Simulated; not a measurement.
Gd (hcp (Mg type), space group No. 194) under volume change, r²SCAN in a plane-wave PAW code, shape and atoms relaxed at each volume.

| V (Å³/atom) | E − E(relaxed) (meV/atom) | P (GPa) |
|---|---|---|
| 30.851 | 36.4 | 4.07 |
| 31.868 | 15.5 | 2.55 |
| 32.885 | ___ | ___ |
| 33.902 | 0.0 | 0.00 |
| 34.919 | 3.5 | -1.07 |
| 35.936 | 13.3 | -2.02 |
| 36.953 | ___ | ___ |

**Question.** Some entries are withheld; supply them.

**Answer.** 
- 32.885, E − E(relaxed) (meV/atom): 3.7
- 32.885, P (GPa): 1.19
- 36.953, E − E(relaxed) (meV/atom): 28.9
- 36.953, P (GPa): -2.87

**Question.** What does a third-order Birch–Murnaghan fit give for V₀, B₀ and B′?

**Answer.** V₀ = 33.90 Å³/atom, B₀ = 37.8 GPa, B′ = 2.9.

Space group P6_3/mmc (hcp (Mg type)). The r²SCAN relaxation kept the symmetry of its start. Spin order of the final state: ferromagnetic, chosen from 5 collinear starts compared on coarse meshes (ties went to the first, and starts can fall back to one state), not a proven ground state. Textbook magnetic order: ferromagnetic. Caveat: open 4f shells can settle in a state that is not the lowest. Other orbital occupations within this spin state were not tried. No Hubbard U is applied. Spin–orbit coupling is left out wherever it is not named.

Potentials: the earlier of the program's two PAW sets. The files were generated under PBE; for other functionals the program regenerates the frozen cores, and for LDA and PBEsol the local potential too.
